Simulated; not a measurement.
Crystals of one structure type (zinc blende) and one family of elements, relaxed and computed with plane-wave PAW PBE.

```json
[
 {"crystal": "HgO", "V (Å³/atom)": "18.53", "B₀ by P(V) fit (GPa)": "80.0"},
 {"crystal": "HgS", "V (Å³/atom)": "26.88", "B₀ by P(V) fit (GPa)": "50.3"},
 {"crystal": "HgSe", "V (Å³/atom)": "30.66", "B₀ by P(V) fit (GPa)": "?"},
 {"crystal": "HgTe", "V (Å³/atom)": "36.77", "B₀ by P(V) fit (GPa)": "34.2"}
]
```

Q: Fit a straight line to ln B₀ against ln V and predict the withheld value.

A: Least squares on the 3 shown rows: ln B₀ = -1.24 × ln V + (8.001), with a scatter that rounds to 0 %. For HgSe this gives 42.8. The run itself gave 42.5, close to the line but outside the very small scatter of the three fitted rows.

Constructed cells (a structure type filled with these elements, in neither database checked): HgO, zinc blende. All cells were relaxed under the symmetry of their starts (and spin orders); stability against distortions was not tested throughout. Spin–orbit coupling is left out wherever it is not named.

Potentials: the later of the program's two PAW sets.
